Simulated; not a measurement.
FeS₂ (pyrite type, space group Pa-3)

```yaml
crystal:
  lattice:
    - [5.40284, 0.00000, 0.00000]
    - [0.00000, 5.40284, 0.00000]
    - [0.00000, 0.00000, 5.40284]
  atoms:
    - { symbol: Fe, position: [0.00000, 0.00000, 0.00000] }
    - { symbol: Fe, position: [0.50000, 0.50000, 0.00000] }
    - { symbol: Fe, position: [0.00000, 0.50000, 0.50000] }
    - { symbol: Fe, position: [0.50000, 0.00000, 0.50000] }
    - { symbol: S, position: [0.38500, 0.38500, 0.38500] }
    - { symbol: S, position: [0.88500, 0.11500, 0.61500] }
    - { symbol: S, position: [0.61500, 0.88500, 0.11500] }
    - { symbol: S, position: [0.11500, 0.61500, 0.88500] }
    - { symbol: S, position: [0.61500, 0.61500, 0.61500] }
    - { symbol: S, position: [0.11500, 0.88500, 0.38500] }
    - { symbol: S, position: [0.38500, 0.11500, 0.88500] }
    - { symbol: S, position: [0.88500, 0.38500, 0.11500] }
```

This relaxed cell (volume V₀) is scaled evenly in all directions, its shape held. The atoms relax within the cell's symmetry.

Calculation: r2SCAN (plane waves to 500 eV, PAW, scalar-relativistic). k mesh 5×5×5 (Γ-centred), Fermi-Dirac smearing 0.05 eV. E stands for the smeared free energy. Compression counts positive. FeS2 is run without spin polarisation. FeS2 was relaxed with its symmetry unable to fall. ΔE is measured from the relaxed starting cell.

| V (Å³/atom) | ΔE (meV/atom) |
|---|---|
| 11.828 | 78.3 |
| 12.048 | 52.5 |
| 12.267 | 32.4 |
| 12.486 | 17.6 |
| 12.705 | 7.6 |
| 12.924 | 1.8 |
| 13.143 | 0.0 |
| 13.362 | 1.7 |
| 13.581 | withheld |
| 13.800 | 14.4 |
| 14.019 | 24.9 |
| 14.238 | 37.7 |
| 14.457 | 52.7 |

### Question
Fit a third-order Birch-Murnaghan form (E₀, V₀, B₀, B₀′ free) to the given rows and predict ΔE at V = 13.581.

### Answer
Least squares on the 12 given rows: ΔE = E₀ + (9V₀B₀/16)·y²·[2 + (B₀′ − 4)y], y = (V₀/V)^(2/3) − 1, with V₀ = 13.144 Å³/atom, B₀ = 155.1 GPa (160.2 GPa = 1 eV/Å³; the term in eV is multiplied by 1000), B₀′ = 4.85, E₀ = 0.00 meV/atom; root-mean-square residual 0.03 meV/atom. At 13.581 the fit gives 6.6 meV/atom; the calculation gives 6.6 meV/atom, the same to the digits shown. For the pressure the fit gives -4.7 GPa against the computed -4.7 GPa.

(Under strain, the slope of the energy per volume gives the stress and its curvature an elastic modulus.)
